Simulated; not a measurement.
**Ta3Ru2: rattling a relaxed structure**

The cell was found from a structure generator's guess, not taken from experiment.

Computed with DFT PBE, scalar-relativistic, plane waves, PAW. Settings: cutoff 420 eV, Γ-centred mesh 18×18×2 on the computed 10-atom cell, Gaussian smearing of 0.10 eV; no spin polarisation.

The cell below (10 atoms, space group P-6m2 (No. 187)) is relaxed within its symmetry.

```cif
data_structure
_symmetry_space_group_name_H-M 'P 1'
_symmetry_Int_Tables_number 1
_cell_length_a 2.8500
_cell_length_b 2.8500
_cell_length_c 23.6509
_cell_angle_alpha 90.000
_cell_angle_beta 90.000
_cell_angle_gamma 120.000
_cell_volume 166.37
loop_
_atom_site_label
_atom_site_type_symbol
_atom_site_fract_x
_atom_site_fract_y
_atom_site_fract_z
_atom_site_occupancy
Ta1 Ta 0.66667 0.33333 0.29628 1
Ta2 Ta 0.66667 0.33333 0.70372 1
Ta3 Ta 0.33333 0.66667 0.18648 1
Ta4 Ta 0.33333 0.66667 0.40567 1
Ta5 Ta 0.33333 0.66667 0.59433 1
Ta6 Ta 0.33333 0.66667 0.81352 1
Ru1 Ru 0.66667 0.33333 0.08751 1
Ru2 Ru 0.66667 0.33333 0.50000 1
Ru3 Ru 0.66667 0.33333 0.91249 1
Ru4 Ru 0.33333 0.66667 0.00000 1
```

For the test it was strained at random (σ = 1.5 % a component), the atoms were moved at random (σ = 0.05 Å), and all was relaxed again on a coarse 12×12×1 mesh (in the run’s order of axes) with 0.20 eV smearing, with no symmetry imposed.

These runs have no spin–orbit coupling, which can matter for Ta.

Q: Is the structure stable against such a distortion?

A: It doesn't return. The energy falls by 146 meV/atom on that mesh, the volume changes by -0.6 %, and the end has space group Amm2 (No. 38) at a loose tolerance. Relaxed again on a 2×14×14 mesh with 0.10 eV smearing, the new structure lies 147 meV/atom below the first (mesh in the axes of the run's cell; the cell below is made exact in the group named). Space group Amm2 (No. 38), orthorhombic, a = 22.208 Å, b = 3.168 Å, c = 4.697 Å. Around Ta on its first site lie 8 Ta at 2.83–2.87 Å and 6 Ta at 3.17–3.38 Å; around Ta on its second site lie 2 Ru at 2.67 Å, 6 Ta at 2.83–2.86 Å, 2 Ru at 3.14–3.22 Å and 4 Ta at 3.17–3.38 Å; Ta on its third site is surrounded by 2 Ru at 2.67 Å, 6 Ta at 2.83–2.87 Å, 2 Ta at 3.17 Å, 2 Ru at 3.18–3.19 Å and 2 Ta at 3.34–3.36 Å; Ru on a site of symmetry m has 7 Ru at 2.62–2.83 Å, 2 Ta at 2.67 Å, 2 Ta at 3.14–3.22 Å and 2 Ru at 3.17 Å; 2 more sites not described.

```
Ta Ru
1.0
    22.20829    0.00000    0.00000
     0.00000    1.58405    2.34848
     0.00000   -1.58405    2.34848
Ta Ru
6 4
Direct
  0.70432 0.25628 0.25628
  0.29568 0.25628 0.25628
  0.81177 0.76657 0.76657
  0.59672 0.75460 0.75460
  0.40328 0.75460 0.75460
  0.18823 0.76657 0.76657
  0.90825 0.27895 0.27895
  0.50000 0.25338 0.25338
  0.09175 0.27895 0.27895
  0.00000 0.62849 0.62849
```

Wall time of the runs with 10 atoms in the input, where recorded: PBE single point, 6.4 s; PBE cell relaxation (3 runs), 4 to 8.9 min each. They ran on 4 threads of Arm Neoverse V1. Launch command: `dft run input.yaml --threads 4 --pin off --max-ram 8192MiB --backend cpu --events-out ev --progress --plain --runs-dir out`. This isn't a like-for-like benchmark. The hosts were shared, and the program was a development build.
